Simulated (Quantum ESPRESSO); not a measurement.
# MgAlGaH$_{8}$ (changed cell): field gradients at the nuclei

```yaml
crystal:
  lattice:
    - [5.27104, 0.00000, 0.00000]
    - [-2.63552, 4.56485, 0.00000]
    - [0.00000, 0.00000, 6.14374]
  atoms:
    - { symbol: Mg, position: [0.00000, 0.00000, 0.00167] }
    - { symbol: Ga, position: [0.33333, 0.66667, 0.71090] }
    - { symbol: Al, position: [0.66667, 0.33333, 0.28979] }
    - { symbol: H, position: [0.83118, 0.16882, 0.18448] }
    - { symbol: H, position: [0.17051, 0.82949, 0.81290] }
    - { symbol: H, position: [0.83118, 0.66237, 0.18448] }
    - { symbol: H, position: [0.17051, 0.34102, 0.81290] }
    - { symbol: H, position: [0.33763, 0.16882, 0.18448] }
    - { symbol: H, position: [0.65898, 0.82949, 0.81290] }
    - { symbol: H, position: [0.33333, 0.66667, 0.45592] }
    - { symbol: H, position: [0.66667, 0.33333, 0.54960] }
```
The cell was made here from a computed Materials Project entry: one of 2 Al replaced by Ga, cell and atoms relaxed (PBE without dispersion, pw.x of a modified build of Quantum ESPRESSO, symmetry kept). The parent is Mg(AlH4)2 in P-3m1; whether this form has been observed was not checked. The swapped cell is a model, not a known phase. Stability against distortions was not tested.

Computed: field gradients by the PAW reconstruction of the field gradient on a scalar-relativistic PBE ground state (Quantum ESPRESSO, JTH datasets), 30 Ha, k-mesh 5×5×4 through Γ.

```
site                site symmetry  Vzz (10²¹ V/m²)   η_Q        ∣C_Q∣ (MHz)
------------------  -------------  ---------------  ----  -----------------
Mg (atom 1)                    3m        under 0.2     –  under 0.94 (²⁵Mg)
Ga (atom 2)                    3m            -7.38  0.00        30.5 (⁶⁹Ga)
Al (atom 3)                    3m            -3.08  0.00        10.9 (²⁷Al)
H1 (atoms 4, 6, 8)              m             1.36  0.01         0.094 (²H)
H2 (atoms 5, 7, 9)              m             1.35  0.01         0.093 (²H)
H3 (atom 10)                   3m             1.05  0.00         0.072 (²H)
H4 (atom 11)                   3m             0.97  0.00         0.067 (²H)
```

Quadrupole moments taken as inputs (sizes, barn, from the tables of PySCF and pymatgen): ²⁵Mg 0.199, ⁶⁹Ga 0.171, ²⁷Al 0.1466, ²H 0.00286.

Convention: |Vzz| is the largest principal value, η_Q = (Vxx − Vyy)/Vzz, |C_Q| = |eQVzz/h|. Cores are frozen. Against all-electron runs on small test molecules, this scheme's |Vzz| missed by −8 % on Ga, −7 % on Al, −3 to +1 % on H. Static lattice: thermal averaging is not included.
